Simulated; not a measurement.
**Y started on a Zn site next to Y started on a Zn site in wurtzite ZnO, 96 atoms, charge 0**

Computed with DFT, PBEsol, PAW, plane waves.

Command:

```sh
dft run in.yaml --threads 4 --pin off --max-ram 42750MiB --runs-dir r --events-out ev --progress --plain --backend cuda --devices 0, --max-vram 37GiB
```

The input less its lattice and atoms:

```yaml
crystal:
  symmetry: { detect: false }
kpoints:
  mp_grid: { grid: [1, 1, 1], shift: [0.25, 0.25, 0.25] }
hamiltonian:
  xc: pbesol
scf:
  occupations: { method: fermi_dirac, width: 0.01 }
relax:
  f_tol: 0.03
  max_steps: 80
  escape_saddle: false
  adjacent_minimum: "off"
output:
  forces: true
  eigenvalues: true
  populations: true
```

Start:

```
Zn Y O
1.0
     9.68977    0.00000    0.00000
     0.00000   11.18878    0.00000
     0.00000    0.00000   10.42904
Zn Y O
46 2 48
Direct
  0.16265 0.08240 0.24789
  0.16706 0.08636 0.75221
  0.99914 0.33313 0.25118
  0.00211 0.33303 0.75040
  0.49625 0.08076 0.25061
  0.49782 0.08259 0.74206
  0.34113 0.33639 0.74988
  0.16892 0.58410 0.24952
  0.17011 0.58616 0.75138
  0.00050 0.83377 0.24666
  0.00147 0.83444 0.75170
  0.83138 0.08215 0.24632
  0.83291 0.08098 0.74739
  0.66737 0.33388 0.25130
  0.66925 0.33225 0.75040
  0.49987 0.58230 0.24613
  0.50137 0.58176 0.75122
  0.32880 0.83135 0.25013
  0.33238 0.83217 0.75186
  0.82944 0.58807 0.24899
  0.83238 0.58188 0.75104
  0.66710 0.82910 0.24802
  0.66649 0.83776 0.74924
  0.99961 0.16724 0.49888
  0.00164 0.16952 0.99985
  0.33345 0.16564 0.49717
  0.33543 0.16577 0.99796
  0.16535 0.41651 0.50306
  0.16689 0.41708 0.99468
  0.00057 0.66603 0.49988
  0.00094 0.66570 0.99879
  0.66966 0.16928 0.49871
  0.66778 0.16635 0.00008
  0.50269 0.41520 0.99837
  0.33612 0.66467 0.50157
  0.33768 0.66738 0.00036
  0.16792 0.91882 0.50015
  0.16685 0.91735 0.99642
  0.83228 0.41334 0.49754
  0.83364 0.41614 0.99818
  0.66814 0.66519 0.50099
  0.66826 0.66680 0.00117
  0.49707 0.91711 0.49706
  0.49978 0.91505 0.99933
  0.83056 0.91803 0.49863
  0.83729 0.91456 0.99675
  0.33404 0.33554 0.25036
  0.49923 0.41496 0.49916
  0.00071 0.16612 0.18740
  0.99833 0.16702 0.68780
  0.33216 0.16647 0.19303
  0.33224 0.16544 0.68768
  0.16730 0.41530 0.18685
  0.16669 0.41610 0.68918
  0.00027 0.66923 0.18807
  0.99842 0.66592 0.68816
  0.66467 0.16765 0.18793
  0.66502 0.16647 0.69137
  0.49715 0.41560 0.18928
  0.49788 0.41325 0.68846
  0.33413 0.66786 0.18863
  0.33678 0.66228 0.68531
  0.16619 0.91384 0.18955
  0.16530 0.91646 0.68907
  0.83457 0.41728 0.19063
  0.83287 0.41807 0.68876
  0.66820 0.66713 0.18730
  0.67017 0.66670 0.68868
  0.50093 0.91565 0.18664
  0.50297 0.91467 0.68708
  0.83534 0.91754 0.18818
  0.83454 0.91732 0.68839
  0.16652 0.08167 0.43409
  0.16729 0.08278 0.93653
  0.00010 0.33461 0.44112
  0.00124 0.33169 0.93913
  0.50116 0.08069 0.43964
  0.49717 0.08603 0.93960
  0.33796 0.33528 0.43939
  0.33175 0.33306 0.94146
  0.16901 0.58042 0.43878
  0.16670 0.57989 0.94021
  0.99604 0.83284 0.43325
  0.99953 0.82972 0.94063
  0.83132 0.08466 0.43721
  0.83866 0.08023 0.93945
  0.66285 0.33402 0.43788
  0.66565 0.32880 0.93627
  0.49962 0.57891 0.44004
  0.50106 0.58314 0.93712
  0.33381 0.83162 0.43683
  0.33442 0.83603 0.93838
  0.83432 0.58540 0.43701
  0.84025 0.58203 0.93947
  0.66725 0.83547 0.43822
  0.66900 0.83371 0.93747
```

Steps:

```tsv
step	energy less the first (eV)	largest force component (eV/Å)
start	0.000	4.183
1	-3.432	0.970
2	-4.046	0.267
3	-4.137	0.097
4	-4.141	0.030
```

End:

```xyz
96
Lattice="9.6898 0.0000 0.0000 0.0000 11.1888 0.0000 0.0000 0.0000 10.4290" Properties=species:S:1:pos:R:3 pbc="T T T"
Zn    1.5497    0.8043    2.6016
Zn    1.5987    0.9139    7.7808
Zn    9.6043    3.7183    2.6142
Zn    9.6843    3.7147    7.7873
Zn    4.8895    0.8157    2.6230
Zn    4.8649    0.9126    7.7821
Zn    3.1895    3.6939    8.0639
Zn    1.5540    6.6135    2.6272
Zn    1.6181    6.5503    7.7857
Zn    9.6532    9.3197    2.5863
Zn    9.6887    9.3176    7.7880
Zn    8.0958    0.9320    2.5707
Zn    8.0836    0.9209    7.8083
Zn    6.5425    3.6800    2.5736
Zn    6.5220    3.6833    7.9108
Zn    4.8809    6.6631    2.5655
Zn    4.8479    6.6074    7.9126
Zn    3.2224    9.3234    2.5720
Zn    3.2318    9.3318    7.8054
Zn    8.0745    6.5312    2.6033
Zn    8.0813    6.5321    7.8096
Zn    6.5024    9.3484    2.5889
Zn    6.4684    9.3294    7.7904
Zn    0.0075    1.8463    5.2008
Zn    0.0047    1.8553   10.4057
Zn    3.1954    1.7906    5.2638
Zn    3.2384    1.6926   10.3392
Zn    1.5711    4.6640    5.2731
Zn    1.4998    4.7433   10.3394
Zn    0.0053    7.4531    5.1994
Zn    9.6782    7.4771   10.4041
Zn    6.5187    1.7869    5.2096
Zn    6.4735    1.8195    0.0028
Zn    4.9413    4.7237   10.4173
Zn    3.2028    7.5494    5.2061
Zn    3.2098    7.4896    0.0037
Zn    1.6025   10.2378    5.1993
Zn    1.6007   10.2249   10.3867
Zn    8.1533    4.6725    5.2250
Zn    8.0983    4.6738   10.4177
Zn    6.5227    7.5537    5.2123
Zn    6.5111    7.4934   10.4191
Zn    4.8518   10.2658    5.1971
Zn    4.8670   10.2221   10.3987
Zn    8.1118   10.2580    5.2006
Zn    8.0876   10.2601   10.3857
Y     3.1516    3.6630    2.2996
Y     4.8568    4.6788    5.3052
O     0.0322    1.8782    1.9562
O     9.6873    1.8621    7.1603
O     3.2243    1.5896    1.9018
O     3.2374    1.9082    7.2309
O     1.4091    4.7830    1.9029
O     1.6661    4.6407    7.2388
O     9.6510    7.4761    1.9433
O     9.6882    7.4490    7.1609
O     6.4393    1.8371    1.9769
O     6.4664    1.8753    7.1704
O     4.9617    4.7451    2.0429
O     4.8243    4.6502    7.4427
O     3.2039    7.4392    1.9742
O     3.2491    7.4538    7.1681
O     1.5904   10.1832    1.9260
O     1.6192   10.2461    7.1610
O     8.0631    4.6820    1.9538
O     8.0595    4.6587    7.1831
O     6.5036    7.4962    1.9549
O     6.4542    7.4434    7.1730
O     4.8597   10.1901    1.9397
O     4.8460   10.2478    7.1592
O     8.0838   10.2818    1.9266
O     8.0785   10.2574    7.1624
O     1.6134    0.9156    4.5613
O     1.5868    0.9017    9.7484
O     0.0286    3.7155    4.5735
O     9.6717    3.7090    9.7539
O     4.8441    0.9671    4.5859
O     4.8882    0.8975    9.7506
O     3.1511    3.6704    4.4957
O     3.2278    3.7123   10.1155
O     1.6451    6.5056    4.5934
O     1.6182    6.5714    9.7541
O     0.0079    9.3015    4.5533
O     9.6822    9.3171    9.7516
O     8.1114    0.9171    4.5369
O     8.0856    0.9371    9.7745
O     6.5678    3.6726    4.5608
O     6.4807    3.7032    9.8582
O     4.8630    6.6605    4.5540
O     4.8549    6.5680    9.8607
O     3.2347    9.3680    4.5410
O     3.2371    9.3298    9.7722
O     8.0696    6.5178    4.5765
O     8.0823    6.5168    9.7746
O     6.4787    9.3762    4.5558
O     6.4811    9.3258    9.7547
```

The calculation finished and met its thresholds.

Time: 11 s of wall time on one NVIDIA H100 with 4 processor threads, on a host shared with other runs; peak host memory 1.6 GiB.

Task: How much energy did the relaxation gain, and which atom moved most?

Result: 4.14 eV in 4 steps, from a start with small random displacements; atom 47 (Y) moved 0.34 Å, the median atom 0.06 Å (drift of the whole cell removed).

The one k point has no symmetry partners, which can distort the end along one axis.
